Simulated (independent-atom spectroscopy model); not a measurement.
Ion backscattering of Ba₂DyBiO₆

Material: Ba₂DyBiO₆, density 7.797 g/cm³ (from a cell in the Crystallography Open Database). Calculated for a thin film: kinematic factor at the mean atomic weight, Rutherford cross section in the laboratory frame with L'Ecuyer screening, area = atoms × cross section. Energy loss, isotope splitting and nuclear resonances are left out, resolution is ideal, and atoms about as light as the ion give no peak.

Input settings:

```yaml
task: "rbs"
elements: ["Ba", "Dy", "Bi", "O"]
counts: [2, 1, 1, 6]
density: 7.797   # g/cm^3
ion: "He"
ion_energy: 2.3   # MeV
scattering_angle: 150   # deg
```

Conditions: 2.3 MeV ⁴He ions, scattering angle 150°.

| energy (keV) | assignment | relative intensity | kinematic factor | cross section (b/sr) |
| --- | --- | --- | --- | --- |
| 885 | O | 5.1 | 0.3848 | 0.0643 |
| 2063 | Ba | 91.6 | 0.8969 | 3.49 |
| 2098 | Dy | 63.5 | 0.9122 | 4.84 |
| 2141 | Bi | 100.0 | 0.9310 | 7.63 |

Q: How do the shares of the listed intensity compare with the atomic fractions?

A: Bi: 38.5 % of the intensity, 10.0 % of the atoms; Ba: 35.2 % of the intensity, 20.0 % of the atoms; Dy: 24.4 % of the intensity, 10.0 % of the atoms; O: 1.9 % of the intensity, 60.0 % of the atoms. The Rutherford cross section grows roughly as Z².
